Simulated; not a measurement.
## Hf₇S and its competing phases

All numbers below come from an electronic-structure code, DFT PBE, scalar-relativistic, plane waves, PAW. All cells share a 420 eV cutoff and Γ-centred k meshes spaced about 0.3 Å⁻¹ or finer (0.25 for metals, 2π included). No spin polarisation.

Formation energies are uncorrected and refer to the elements' standard structures at the same level.

All energies are static (0 K, no zero-point motion). For metals, differences of a few meV/atom aren't resolved. Spin–orbit coupling, which can matter for Hf, is left out. The reference form of S is held partly by dispersion forces, which this level lacks.

The competitors are the elements and 4 reference phases of this chemical system (from databases or known types: Hf2S, HfS, HfS2, HfS3), relaxed at the same level; other known phases may be missing.

The candidate was reached from: a cell proposed by chemical analogy.

```xyz
8
Lattice="3.2666 0.0000 0.0000 -1.6333 2.8290 0.0000 0.0000 0.0000 18.6065" Properties=species:S:1:pos:R:3 pbc="T T T"
Hf    0.0000    1.8860    1.8121
Hf    0.0000    1.8860   16.7944
Hf    1.6333    0.9430   14.3283
Hf    0.0000    1.8860    6.8091
Hf    1.6333    0.9430    9.3033
Hf    1.6333    0.9430    4.2782
Hf    0.0000    1.8860   11.7974
S     0.0000    0.0000    0.0000
```

The lowest competing mixture at this composition:

```tsv
phase	space group	source	share of atoms	ΔE_f (eV/atom)
Hf	-	element	0.6250	-0.0012
Hf2S	P6_3/mmc (No. 194)	Materials Project	0.3750	-1.025
```

The lowest database cell of Hf (-0.0012) lies slightly below the reference, hence the non-zero entry.

Question: What are the hull's energy here, the candidate's formation energy and its margin?

Answer: The hull lies at -0.385 eV/atom, the weighted sum of the last column. The candidate has -0.357 eV/atom, which is 28 meV/atom above it (29 meV/atom from unrounded values). The candidate matches no cell in the subsets of the Crystallography Open Database and the Materials Project at hand. That margin is within the range where metastable phases are often made. Phonons aren't part of this comparison.
